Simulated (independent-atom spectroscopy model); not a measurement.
## Simulated characterisation of Nb₂SnC

Density 8.178 g/cm³ (from a DFT-relaxed cell); formula mass 317 g/mol; mass fractions Nb 58.7 %, Sn 37.5 %, C 3.8 %.

**Electron-excited X-ray lines.** Calculated thin-foil intensities (RBEB ionisation, xraylib yields and rates) for an ideal detector. Only a fixed set of main lines is modelled (Kα, Kβ; from Sc Lℓ, Lη, Lα, Lβ1-4,6,15, Lγ1-3; from Gd Mα and Mβ, which are rough), and Siegbahn partners within 80 eV are merged at their weighted mean. Lines under 0.5 % are left out.

Conditions: 200 keV beam, spectrum up to 20 keV.

| energy (keV) | assignment | relative intensity |
| --- | --- | --- |
| 0.277 | C Kα1,2 | 17.9 |
| 1.902 | Nb Lℓ | 3.8 |
| 1.996 | Nb Lη | 1.1 |
| 2.166 | Nb Lα1,2 | 100.0 |
| 2.257 | Nb Lβ1 | 35.9 |
| 2.312 | Nb Lβ6 | 0.64 |
| 2.329 | Nb Lβ3,4 | 8.1 |
| 2.367 | Nb Lβ2,15 | 2.4 |
| 2.462 | Nb Lγ1 | 0.89 |
| 2.664 | Nb Lγ2,3 | 1.2 |
| 3.045 | Sn Lℓ | 1.7 |
| 3.272 | Sn Lη | 0.55 |
| 3.443 | Sn Lα1,2 | 45.0 |
| 3.663 | Sn Lβ1 | 19.0 |
| 3.734 | Sn Lβ3,4 | 7.9 |
| 3.905 | Sn Lβ2,15 | 5.3 |
| 4.132 | Sn Lγ1 | 2.3 |
| 4.376 | Sn Lγ2,3 | 1.6 |
| 16.521 | Nb Kα2 | 16.1 |
| 16.615 | Nb Kα1 | 30.8 |
| 18.617 | Nb Kβ1,3 | 7.8 |
| 18.952 | Nb Kβ2 | 1.1 |

**X-ray optical constants.** With n = 1 − δ + iβ, δ and β are computed by summing Henke factors over the formula unit; they are rough near edges. The attenuation length counts photoabsorption alone, and no critical angle is given where β exceeds 0.3 δ.

| hν (eV) | δ | β | attenuation length (μm) | critical angle (°) |
| --- | --- | --- | --- | --- |
| 82.5 | 7.268e-02 | 4.511e-02 | 0.0265 | – |
| 195 | 1.005e-02 | 2.158e-03 | 0.234 | 8.12 |
| 676.8 | 2.109e-03 | 1.411e-03 | 0.103 | – |
| 929.7 | 1.378e-03 | 6.270e-04 | 0.169 | – |
| 2070 | 2.857e-04 | 4.177e-05 | 1.14 | 1.37 |
| 2293.2 | 2.159e-04 | 2.939e-05 | 1.46 | 1.19 |
| 5640 | 4.609e-05 | 6.417e-06 | 2.73 | 0.550 |
| 6930.3 | 3.081e-05 | 3.030e-06 | 4.70 | 0.450 |
| 12398.4 | 9.513e-06 | 3.447e-07 | 23.1 | 0.250 |
| 17479.3 | 4.676e-06 | 9.440e-08 | 59.8 | 0.175 |

The total electron density is 2.15 per Å³.

**X-ray fluorescence.** Simulated primary fluorescence of a thick homogeneous sample (Sherman equation, xraylib cascade cross sections); no secondary enhancement or detector response. Only a fixed set of main lines is modelled (Kα, Kβ; from Sc Lℓ, Lη, Lα, Lβ1-4,6,15, Lγ1-3; from Gd Mα and Mβ, which are rough), and Siegbahn partners within 80 eV are merged at their weighted mean. Lines under 1 keV or 0.3 % are left out.

Conditions: 20.216 keV photons, incidence 45°, take-off 45° from the surface.

```
energy (keV)  assignment  relative intensity  depth (μm)
       2.166    Nb Lα1,2                0.48        0.86
      16.521      Nb Kα2                52.1          11
      16.615      Nb Kα1               100.0          11
      18.617    Nb Kβ1,3                27.7          12
      18.952      Nb Kβ2                 4.1          12
```

The depth is the 1/e sampling depth of each line in this geometry.

**Photoelectron survey.** Simulated survey. Each area is atoms × Dirac-Hartree-Slater cross section × dipole angular factor (unpolarised light) × TPP-2M mean free path, with flat transmission and tabulated elemental binding energies, so there are no chemical shifts. The TPP-2M gap parameter is set to 0, which shortens the paths if the solid is an insulator. Listed are full shells bound by more than 14 eV, with kinetic energy above 150 eV and area above 1 % of the strongest (a doublet is listed only if both partners pass the cuts on binding and kinetic energy, and then whole if its stronger partner passes 1 %); Auger lines and the 2s levels of N, O and F are left out, and shallow levels are bands in real solids.

Conditions: photon energy 1486.7 eV, 54.7° between source and analyser.

Peaks as binding energy (eV) (assignment, relative intensity): 23.9 (Sn 4d5/2, 14.5), 24.9 (Sn 4d3/2, 10.1), 30.8 (Nb 4p3/2, 14.0), 32.6 (Nb 4p1/2, 7.3), 56.4 (Nb 4s, 7.2), 83.6 (Sn 4p, 23.6), 137.1 (Sn 4s, 6.9), 202.3 (Nb 3d5/2, 79.6), 205.0 (Nb 3d3/2, 54.8), 284.2 (C 1s, 7.8), 360.6 (Nb 3p3/2, 83.8), 376.1 (Nb 3p1/2, 42.4), 466.6 (Nb 3s, 31.6), 484.9 (Sn 3d5/2, 100.0), 493.2 (Sn 3d3/2, 68.7), 714.6 (Sn 3p3/2, 53.8), 756.5 (Sn 3p1/2, 25.3), 884.7 (Sn 3s, 16.0).
